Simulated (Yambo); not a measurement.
Yambo run on MoSeS (space group P-3m1, No. 164). The wavefunctions come from this Quantum ESPRESSO step (PBE, PseudoDojo stringent norm-conserving files, scalar-relativistic):

```
&CONTROL
  calculation = 'nscf'
  pseudo_dir = './pseudo'
  outdir = './out'
/
&SYSTEM
  ibrav = 0
  nat = 6
  ntyp = 3
  ecutwfc = 104.0
  ecutrho = 416.0
  occupations = 'fixed'
  force_symmorphic = .true.
  nbnd = 117
/
&ELECTRONS
  conv_thr = 6.000000000000001e-09
  diago_full_acc = .true.
  diago_thr_init = 1e-08
/
ATOMIC_SPECIES
S 32.0600 S.upf
Se 78.9710 Se.upf
Mo 95.9500 Mo.upf
CELL_PARAMETERS angstrom
  3.220064472184   0.000000000000   0.000000000000
 -1.610032236092   2.788657634735   0.000000000000
  0.000000000000   0.000000000000  12.466697614000
ATOMIC_POSITIONS crystal
S   0.333333333000   0.666666667000   0.386058188600
S   0.666666666333   0.333333333667   0.613941811400
Se   0.666666666333   0.333333333667   0.873331148200
Se   0.333333333000   0.666666667000   0.126668851800
Mo  -0.000000000000   0.000000000333   0.263542814900
Mo  -0.000000000000   0.000000000333   0.736457185100
K_POINTS automatic
6 6 1 0 0 0
```

Yambo input:

```
rim_cut
gw0
dyson
el_el_corr
HF_and_locXC
ppa
em1d
RandQpts= 1000000
RandGvec= 1 Ry
EXXRLvcs= 104 Ry
VXCRLvcs= 416 Ry
Chimod= "HARTREE"
% BndsRnXp
 21 | 116 |
%
NGsBlkXp= 6 Ry
% LongDrXp
 1.0 | 1.0 | 1.0 |
%
PPAPntXp= 27.2114 eV
% GbndRnge
 1 | 116 |
%
GTermKind= "BG"
DysSolver= "n"
ExtendOut
% QPkrange
 1 | 1 | 44 | 45 |
 4 | 4 | 44 | 45 |
 5 | 5 | 44 | 45 |
 7 | 7 | 44 | 45 |
%
```

k points by index: 1 = Γ, 4 = M, 5 = (0.167, 0.167, 0), 7 = K.

Resulting energies as the program prints them:

```
#    K-point    Band    Eo [eV]    E [eV]    E-Eo [eV]    Vxc [eV]    Vnlxc [eV]    Sc|Eo [eV]    Sc|E [eV]    dSc/dw|Eo [eV]    Re(Z)    Im(Z)
#
    1    44    0.000000    0.181937    0.181937    -16.20437    -16.85626    0.884570    0.833834    -7.590034    0.781902    -0.001395
    1    45    1.920103    2.484684    0.564582    -15.67801    -11.38682    -3.571866    -3.726603    -7.456697    0.784910    -0.001321
    4    44    -1.257791    -1.197040    0.060751    -14.81366    -16.18895    1.452491    1.436036    -7.378430    0.786685    -0.001425
    4    45    1.318878    2.122071    0.803193    -18.55568    -13.69198    -3.827863    -4.060513    -7.880644    0.775426    -0.001688
    5    44    -1.321406    -1.280162    0.041244    -15.18346    -16.96493    1.834037    1.822719    -7.480431    0.784372    -0.001395
    5    45    0.589049    1.138935    0.549885    -15.68056    -11.72416    -3.261568    -3.406512    -7.171451    0.791421    -0.001380
    7    44    -0.827859    -0.552272    0.275586    -16.38649    -16.79724    0.762433    0.686337    -7.514915    0.783593    -0.001427
    7    45    0.801182    1.505572    0.704390    -17.61433    -13.43310    -3.278370    -3.476835    -7.665775    0.780203    -0.001613
```
(The two width columns are left out.) Convergence of these settings isn't established.

Spin-orbit coupling is not included.

Geometry relaxed with PBE+D3(BJ).

The structure is a Materials Project entry; no match was found in the copy of COD used, and its stability was not checked.
